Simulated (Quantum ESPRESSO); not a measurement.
Space group Fm-3m (No. 225); a = b = c = 9.2501 Å, α = β = γ = 90.00°

```tsv
atom	site	symmetry	x	y	z
F	24e	4m.m	0.0000	0.0000	0.1965
Al	4a	m-3m	0.0000	0.0000	0.0000
Cs	8c	-43m	0.2500	0.2500	0.2500
Cs	4b	m-3m	0.5000	0.5000	0.5000
```
(The calculation used a cell of 10 atoms; values per cell refer to that cell.)

The geometry is that of Materials Project entry mp-1113118, symmetrised and not relaxed again.

Question: What does norm-conserving LDA (Quantum ESPRESSO, 84 Ry, without SOC) give for the electronic structure near the Fermi level?

Answer: The LDA gap is direct, 6.24 eV at Γ. Another valence extremum on the path lies within 0.02 eV, too close to call.
